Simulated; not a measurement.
ZrN (rock salt) is sheared across one {100} plane: the third cell vector gains the shift, so faults repeat every 6.9 Å. The cut lies between planes 2.30 Å apart; the cell height is held.

```xyz
6
Lattice="3.2490 0.0000 0.0000 0.0000 3.2490 0.0000 1.6245 1.6245 6.8921" Properties=species:S:1:pos:R:3 pbc="T T T"
N      1.3537     1.3537     5.7434
N      1.3537     1.3537     1.1487
N      2.9782     2.9782     3.4461
Zr     2.9782     2.9782     5.7434
Zr     2.9782     2.9782     1.1487
Zr     1.3537     1.3537     3.4461
```

In-plane vectors a = (3.249, 0.000) Å, b = (0.000, 3.249) Å, area 10.56 Å². The shift is s times the vector a (length 3.249 Å), so s = 1 restores the start. The shift is rigid: no atom relaxes. γ = [E(shift) − E(0)] / area.

Method: PBE (plane waves to 420 eV, PAW, scalar-relativistic). k mesh 12×12×12 (Γ-centred), Fermi-Dirac smearing 0.05 eV. Energies are extrapolated to zero smearing. Stress and pressure are positive under compression. With partly filled bands, the k mesh leaves noise in γ, roughly 0.02 J/m² as judged from a few cases. Faults lie only 6.9 Å apart, and holding the cell height and the atoms raises γ above its relaxed value. ZrN is run without spin polarisation. ZrN was relaxed with its symmetry unable to fall. γ is measured from zero shift.

```
s      γ (J/m²)  σ normal to the fault (GPa)
-----  --------  ---------------------------
0.000      0.00                          0.0
0.083      0.22                          0.5
0.167      0.83                          2.2
0.250      1.73                          5.1
0.333      2.72                          8.3
0.417      3.52                         11.0
0.500      3.83                         12.2
0.583      3.52                         11.0
0.667      2.72                          8.3
0.750      1.73                          5.1
0.833      0.83                          2.2
0.917      0.22                          0.5
```

Key numbers:

The highest computed γ on the line is 3.83 J/m². The steepest slope dγ/d(shift) before the first maximum (spline) comes out as 37 GPa. Position of the highest point: s = 0.500. Local minima between the ends: no computed point is one.

(The slope of γ gives the shear force per area between the displaced halves; near zero shift its curvature is an elastic stiffness.)
